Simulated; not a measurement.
LuScO3 in the cubic perovskite structure, relaxed with r2SCAN in a PAW code: it is cubic, Pm-3m (No. 221); conventional cell a = 3.966 Å, 12.47 Å³ an atom. Lu is surrounded by 12 O at 2.80 Å; Sc is surrounded by 6 O at 1.98 Å; O is surrounded by 2 Sc at 1.98 Å and 4 Lu at 2.80 Å. The cell was then strained (x, y and z are the cube axes), with the atoms relaxed again; stress is positive in compression. These are computed values for a spin-unpolarised cell that may be hypothetical; none is a measurement.

- Uniaxial -0.5 % along x, other directions held: r2SCAN's stress changes by +1.97 GPa along the strain and +0.37 GPa across it.
- Epitaxial strain of -1.5 % in the (001) plane: the free normal strain is +0.60 % and the in-plane stress changes by +7.00 GPa.

Question: Estimate C₁₁, C₁₂ and the bulk modulus from the uniaxial step.

Answer: With compression positive, C₁₁ ≈ −Δσ∥/ε = (-1.97)/(-0.0050) = 394 GPa and C₁₂ ≈ (-0.37)/(-0.0050) = 74 GPa; B = (C₁₁ + 2C₁₂)/3 = 181 GPa. A one-sided step carries third-order terms: it reads high by some per cent.

Question: What do the film's normal strain and stress say about the elastic constants?

Answer: ε⊥/ε∥ = (+0.0060)/(-0.0150) = -0.40, which linear elasticity sets to −2C₁₂/C₁₁ = -0.38 from the uniaxial step. The biaxial modulus is M = −Δσ/ε∥ = 467 GPa (C₁₁ + C₁₂ − 2C₁₂²/C₁₁ = 440 GPa).

Question: How much elastic energy does the film store, with 12.47 Å³ an atom?

Answer: u = M ε∥² = −Δσ ε∥ = -7.00 × (-0.0150) = 0.1050 GPa, and 1 GPa Å³ is 6.2415 meV: 8.17 meV an atom. The total energies of the two runs differ by 7.91 meV an atom.

Run times: 3 timed runs behind this (r2SCAN single point; inputs of 5 atoms) needed 2.3 to 3.6 s of wall time each, on 4 threads of Arm Neoverse V2. Launch command: `dft run input.yaml --threads 4 --pin off --max-ram 4608MiB --backend cpu --events-out ev --progress --plain --runs-dir out`. The hosts were shared, and the program was a development build.
